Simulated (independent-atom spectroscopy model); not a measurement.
Calculated for a thin film: kinematic factor at the mean atomic weight, Rutherford cross section in the laboratory frame with L'Ecuyer screening, area = atoms × cross section. Energy loss, isotope splitting and nuclear resonances are left out, resolution is ideal, and atoms about as light as the ion give no peak. Conditions: 2 MeV ⁴He ions, scattering angle 160°.

Task: Which composition gives this spectrum?

```csv
energy (keV),relative intensity
155,0.16
1615,38.0
1796,100.0
```

In this model the signal per atom, relative to the largest, is 0.00117 for the peak at 155, 0.285 for the peak at 1615, 1.00 for the peak at 1796.

A. Li₄Nd₃Ge₄
B. LiNdGe₂
C. Li₂Nd₂Ge₃
D. LiNdGe

Result: A. Assignments: 155 Li, 1615 Ge, 1796 Nd. Intensity over signal per atom gives Li 0.16/0.00117 ≈ 130, Ge 38.0/0.285 ≈ 130, Nd 100.0/1.00 ≈ 100, in the ratio 4 : 4 : 3.
